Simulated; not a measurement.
Eu:
```
CELL_PARAMETERS angstrom
      0.00000     2.76276     2.76276
      2.76276     0.00000     2.76276
      2.76276     2.76276     0.00000
ATOMIC_POSITIONS crystal
  Eu 0.00000 0.00000 0.00000
```
Starting moments (μB, in the order of the atoms Eu): 7.8.

Relaxed with r²SCAN. Special points in fractions of this cell's reciprocal vectors: Γ (0.000, 0.000, 0.000); X (0.500, 0.000, 0.500); U (0.625, 0.250, 0.625); K (0.375, 0.375, 0.750); L (0.500, 0.500, 0.500); W (0.500, 0.250, 0.750).

### Question
List the band energies nearest the Fermi level at these points for r²SCAN (plane waves, PAW).

### Answer
In eV from the Fermi level; about four levels below and three above (degenerate sets whole), none deeper than 8.9 eV; points with the same levels are listed once.

```csv
k,below,above
Γ ↑,-0.62 -0.62 -0.62 -0.56 -0.56 -0.56,1.92 1.92 1.92
X ↑,-0.63 -0.52 -0.52 -0.45,1.57 5.43 5.75 5.75
U ↑,-0.61 -0.51 -0.45 -0.36,0.82 3.69 5.10
L ↑,-0.57 -0.56 -0.51 -0.51,0.28 1.75 1.75
W ↑,-0.63 -0.63 -0.45 -0.35,0.20 0.20 2.63
Γ ↓,-3.06,3.49 3.49 3.49
X ↓,-0.47,0.96 3.54 5.46 5.46
U ↓,–,0.28 1.28 2.71
L ↓,-0.24,1.85 3.22 3.22
W ↓,–,0.48 2.01 2.01
```

Space group Fm-3m (fcc (Cu type)). The cell is a constructed one: a structure type filled with these elements; the Crystallography Open Database copy checked does not list it. It is not the phase usual at ambient conditions (space group No. 229). Symmetry was held in the r²SCAN relaxation; its stability against distortions is not shown here. Magnetic state: ferromagnetic, chosen from 3 collinear starts compared on coarse meshes (ties went to the first, and starts can fall back to one state), not a proven ground state. Caveat: open 4f shells can settle in a state that is not the lowest. Other orbital occupations within this spin state were not tried. No Hubbard U is applied. Spin–orbit coupling is left out wherever it is not named.

Potentials: the later of the program's two PAW sets.
